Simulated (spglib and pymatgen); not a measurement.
A powder of LaSi₂ is tetragonal.

Simulated powder pattern, Cu Kα, λ = 1.54184 Å (kinematic, ideal powder, no thermal factors, no anomalous dispersion; the 18 strongest lines at most, above 1 %, up to 2θ = 90°):

| 2θ (°) | I/Imax (%) |
|---|---|
| 21.27 | 35 |
| 26.19 | 16 |
| 28.29 | 48 |
| 31.69 | 100 |
| 38.94 | 38 |
| 41.14 | 34 |
| 46.77 | 9.4 |
| 49.43 | 12 |
| 49.79 | 6.5 |
| 50.68 | 19 |
| 51.40 | 16 |
| 57.93 | 23 |
| 59.59 | 11 |
| 67.85 | 14 |
| 69.08 | 21 |
| 73.50 | 5.7 |
| 76.42 | 8.7 |
| 87.87 | 7.5 |

Assign Miller indices and find the cell.

Centring I, a = b = 4.388 Å, c = 13.610 Å, α = β = γ = 90.00°. Lines: 21.27° (101), 26.19° (004), 28.29° (103), 31.69° (112), 38.94° (105), 41.14° (200), 46.77° (211), 49.43° (204), 49.79° (116), 50.68° (213), 51.40° (107), 57.93° (215), 59.59° (220), 67.85° (217), 69.08° (312), 73.50° (305), 76.42° (1 1 10), 87.87° (325). The structure behind the pattern has space group I4₁/amd, origin choice 1 (No. 141); the lines alone need not fix it.

Structure: Materials Project mp-2062, relaxed with DFT. By spglib and pymatgen, symprec 0.01 Å.
